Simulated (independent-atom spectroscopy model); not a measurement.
Simulated: angle-resolved photoelectron peak ratio of a uniform film on a substrate, with effective attenuation lengths from TPP-2M inelastic mean free paths (nominal band gaps) corrected for elastic scattering by the single-scattering albedo, Dirac-Hartree-Slater cross sections, magic-angle geometry in the dipole approximation. Angles are from the surface normal. Film Cr (6.67 g/cm³) on SiO₂ (2.2 g/cm³), photon energy 1486.7 eV, peaks Cr 2p3/2 (film) and O 1s (substrate).

Attenuation lengths: 1.31 nm for the film peak in the film, 1.37 nm for the substrate peak in the film and 2.59 nm in the substrate.

Question: The model is R = R∞·[1 − exp(−d/(L_f cos θ))]/exp(−d/(L_s cos θ)), with L_f and L_s the lengths of the film and substrate peaks in the film, and R∞ = 2.316 the ratio of the two bulk signals. How thick is the film?

```tsv
emission angle (°)	film/substrate ratio
0	1.32
10	1.34
20	1.42
30	1.58
40	1.85
45	2.05
50	2.33
55	2.74
```

Answer: d = 0.60 nm. At normal emission 1 − exp(−d/L_f) = 0.367 and exp(−d/L_s) = 0.644, which gives R ≈ 1.32.
